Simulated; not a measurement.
Relaxed ZrSi₂ (C49 type, space group Cmcm):

```xyz
6
Lattice="1.8444 -7.4313 0.0000 1.8444 7.4313 0.0000 0.0000 0.0000 3.6669" Properties=species:S:1:pos:R:3 pbc="T T T"
Si     1.8444    -6.6628     2.7502
Si     1.8444     6.6628     0.9167
Si     1.8444     3.7186     2.7502
Si     1.8444    -3.7186     0.9167
Zr     1.8444    -1.5733     2.7502
Zr     1.8444     1.5733     0.9167
```

Two-dimensional scan of atom 2 (Si, nearest neighbour Si at 2.392 Å; its periodic images, 3.7 Å or more away, move with it): u runs along (1.000, 0.000, 0.000), v along (0.000, 1.000, 0.000) (Cartesian). Cell and other atoms are fixed.

The numbers are results of r2SCAN (plane waves to 500 eV, PAW, scalar-relativistic), not measurements. k mesh 11×11×10 (Γ-centred), Fermi-Dirac smearing 0.05 eV. E stands for the smeared free energy. Points where atoms come too close for the PAW data are left out (x in tables, blank in figures). With partly filled bands, energies and forces of such displacements shift with the k mesh and the smearing. Relaxed ZrSi2 has the space group of a phase filed in the COD or a table of measured cells, and wasn't matched to it further. The PAW data are the program's earlier set. ZrSi2 is run without spin polarisation. ZrSi2 was relaxed with its symmetry unable to fall. The zero of ΔE is the undisplaced structure. Axes are in Å.

Question: What ΔE (meV/cell) does the calculation give at all points of the grid u = -0.600, -0.400, -0.200, 0.000, 0.200, 0.400, 0.600 by v = -0.600, -0.400, -0.200, 0.000, 0.200, 0.400, 0.600?

Answer: ΔE (meV/cell), with u across and v down:

```
v \ u   -0.600  -0.400  -0.200  0.000  0.200  0.400  0.600
------  ------  ------  ------  -----  -----  -----  -----
-0.600    3037    1821    1081    831   1081   1821   3037
-0.400    2558    1400     690    450    690   1400   2558
-0.200    2036     995     354    137    354    995   2036
0.000     1632     736     185      0    185    736   1632
0.200     1565     797     335    181    335    797   1565
0.400     2083    1369     953    818    953   1369   2083
0.600        x    2619    2160   2013   2160   2619      x
```

(A displaced cell: forces are minus the slopes of the energy, force constants its curvatures, and phonons follow from these.)
